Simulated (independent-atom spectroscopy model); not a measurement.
**Ce₃InC: ion backscattering**

Material: Ce₃InC, density 6.763 g/cm³ (from a cell in the Crystallography Open Database). Calculated for a thin film: kinematic factor at the mean atomic weight, Rutherford cross section in the laboratory frame with L'Ecuyer screening, area = atoms × cross section. Energy loss, isotope splitting and nuclear resonances are left out, resolution is ideal, and atoms about as light as the ion give no peak.

Conditions: 2 MeV ⁴He ions, scattering angle 160°.

```tsv
energy (keV)	assignment	relative intensity	kinematic factor	cross section (b/sr)
521	C	0.29	0.2604	0.0397
1747	In	23.8	0.8735	3.27
1790	Ce	100.0	0.8951	4.58
```
